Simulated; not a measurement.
GaPd$_{3}$C:
```
CELL_PARAMETERS angstrom
      4.11491     0.00000     0.00000
      0.00000     4.11491     0.00000
      0.00000     0.00000     4.11491
ATOMIC_POSITIONS crystal
  Ga 0.00000 0.00000 0.00000
  Pd 0.00000 0.50000 0.50000
  Pd 0.50000 0.00000 0.50000
  Pd 0.50000 0.50000 0.00000
  C  0.50000 0.50000 0.50000
```

Relaxed with r²SCAN. Special points in fractions of this cell's reciprocal vectors: Γ (0.000, 0.000, 0.000); X (0.000, 0.500, 0.000); M (0.500, 0.500, 0.000); R (0.500, 0.500, 0.500).

List the band energies nearest the Fermi level at these points for plane-wave PAW r²SCAN.

In eV from the Fermi level; about four levels below and three above (degenerate sets whole), none deeper than 8.9 eV; points with the same levels are listed once.

```json
[
 {"k": "Γ", "below": "-1.51 -1.51 -1.51 -1.50", "above": "1.53 1.90 1.90 1.90"},
 {"k": "X", "below": "-2.34 -1.51 -0.11 -0.11", "above": "1.30 2.81 3.72 3.72"},
 {"k": "M", "below": "-2.41 -1.86 -0.65 -0.65", "above": "1.15 4.22 4.88 4.88"},
 {"k": "R", "below": "-1.64 -1.64 -1.64 -0.02", "above": "1.73 1.73 1.73"}
]
```

Space group Pm-3m (anti-perovskite). The start of the workflow was typed in or built on a structure type; neither database checked (COD, Materials Project) lists it. Its standing as an ambient phase is unchecked. The cell was relaxed with r²SCAN under the symmetry of its start; its stability against distortions is not shown here. The run is not spin-polarised. The Fermi level is that of a 10×10×10 k-mesh with 0.05 eV Gaussian smearing; on a 15×15×15 mesh it lies lower, by enough to put the level at R listed at -0.02 eV above it. Scalar-relativistic: spin–orbit coupling is off unless named, which matters more the heavier the elements.

Potentials: the earlier of the program's two PAW sets. The files were generated under PBE; for other functionals the program regenerates the frozen cores, and for LDA and PBEsol the local potential too.
